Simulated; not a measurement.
Field gradients of GaH3NF3 from run to run

Cell of run 1: a computed structure from the Materials Project (it need not be an observed phase), taken as it stands.

Space group Aem2 (No. 39); a = 5.5844, b = 5.5201, c = 9.6488 Å.

| site | Wyckoff | site symmetry | x | y | z |
| --- | --- | --- | --- | --- | --- |
| Ga | 4c | .m. | 0.7499 | 0.7500 | 0.3912 |
| H3 | 4c | .m. | 0.9654 | 0.7500 | 0.6273 |
| H5 | 8d | 1 | 0.7116 | 0.0981 | 0.1380 |
| N | 4c | .m. | 0.7879 | 0.7500 | 0.5956 |
| F11 | 4b | ..2 | 0.5000 | 0.0000 | 0.8984 |
| F13 | 4a | ..2 | 0.0000 | 0.0000 | 0.8754 |
| F15 | 4c | .m. | 0.7259 | 0.2500 | 0.6976 |

One atom of each set is listed; the run and its k-mesh use a cell of 16 atoms with edges of 5.58, 5.56, 5.56 Å.

Relaxed positions (PBE, cell held):

Ga (0.7491, 0.7500, 0.3910)
H3 (0.9665, 0.7500, 0.6229)
H5 (0.7120, 0.0988, 0.1386)
N (0.7882, 0.7500, 0.5949)
F11 (0.5000, 0.0000, 0.9024)
F13 (0.0000, 0.0000, 0.8747)
F15 (0.7220, 0.2500, 0.6986)

All runs are DFT with the program (plane waves and PAW, scalar-relativistic unless spin–orbit coupling is named, Γ-centred meshes, Fermi–Dirac smearing where given) in this cell.

Run 1: PBE, atoms as given; 420 eV, 4×4×4 k-points, smearing 0.02 eV.
Run 2: PBE, atoms relaxed; 420 eV, 4×4×4 k-points, smearing 0.02 eV.
Run 3: r2SCAN, at the relaxed atoms; 500 eV, 4×4×4 k-points, smearing 0.02 eV.

| run | Ga V_zz (η) | H3 V_zz (η) | N V_zz (η) | F11 V_zz (η) | F13 V_zz (η) |
| --- | --- | --- | --- | --- | --- |
| 1 | -10.23 (0.05) | 2.84 (0.07) | -2.83 (0.17) | 15.29 (0.01) | 14.80 (0.01) |
| 2 | -10.57 (0.05) | 2.97 (0.07) | -2.95 (0.08) | 15.10 (0.01) | 14.71 (0.02) |
| 3 | ? | ? | ? | ? | ? |

V_zz in 10²¹ V/m²; 5 of the 7 sets of like atoms are followed.

**Question.** Estimate the row of run 3.

**Answer.** Ga: -10.85 (0.05); H3: 2.92 (0.07); N: -3.22 (0.07); F11: 14.73 (0.01); F13: 14.34 (0.01). It lies nearest to run 2, from whose tensors on these sites it differs by 0.37 at most (largest principal value of the difference, on F11). Taken one at a time, the functional (r2SCAN with its higher cutoff) moves the tensors on these sites by up to 0.37 (largest principal value of the change, on F11), the positions of the atoms (as given or relaxed) by 0.35 (N).

The lattice is static: at room temperature NH₃ may turn and average the couplings of its hydrogen. In run 3 the atoms aren't at the calculated equilibrium (largest force 0.44 eV/Å).

Time and hardware: 3 timed runs behind this (inputs of 16 atoms) took 20 to 63 s of wall time each, on one thread of Arm Neoverse V2. Launch command: `dft run input.yaml --threads 1 --pin off --max-ram 2560MiB --backend cpu --events-out ev --progress --plain --runs-dir out`. The hosts were shared, and the program was a development build.
